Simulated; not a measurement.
Formation energies in the Hf–Ru system, lowest calculated structure of each composition. Level of theory: PBEsol (plane waves to 420 eV, PAW, scalar-relativistic). Element references, the lowest calculated here: Hf (P6₃/mmc), Ru (P6₃/mmc).

```
phase  x(Ru)  space group  E_f (eV/atom)  above hull (eV/atom)
-----  -----  -----------  -------------  --------------------
Hf     0.000      P6₃/mmc           0.00                  0.00
HfRu   0.500        Pm-3m          -0.76                  0.00
HfRu2  0.667        Fm-3m           0.57                  1.08
Ru     1.000      P6₃/mmc           0.00                  0.00
```

HfRu2 is a hypothetical fluorite-type cell here. A lower structure may exist, so the energies are upper bounds and are not judged. On the hull: HfRu.

Hull of the energies calculated here, no anion corrections, zero temperature, no zero-point energy; an uncalculated phase could lie lower. Values are rounded to 0.01 eV/atom. Not shown to be the ambient phase of their composition (a lower form may be missing, and a cell relaxed within its start's symmetry can be a saddle point): HfRu2 (Fm-3m). Spin-orbit coupling is missing from these energies, which matters for elements this heavy. The compounds carry no spin polarisation.
